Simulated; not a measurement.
Each is relaxed and computed with plane-wave PAW PBEsol. Which is the only one with a gap?
A. TiC, rock salt
B. Ni3C, R-3c (Ni on 18e, C on 6b)
C. TaC, rock salt
D. BaCSNCl, P2_1/m (Pearson symbol mP10)

D, BaCSNCl, P2_1/m (Pearson symbol mP10). BaCSNCl: gap 3.90 eV (indirect); TiC: metal; Ni3C: metal; TaC: metal. Standing as an ambient phase not checked: BaCSNCl, P2_1/m (Pearson symbol mP10); Ni3C, R-3c (Ni on 18e, C on 6b). Began spin-polarised and lost the moments: Ni3C, R-3c (Ni on 18e, C on 6b). All cells were relaxed under the symmetry of their starts (and spin orders); stability against distortions was not tested throughout. Rows with no word on spin ran without spin polarisation. Scalar-relativistic: spin–orbit coupling is off unless named, which matters more the heavier the elements.

Potentials: the later of the program's two PAW sets.
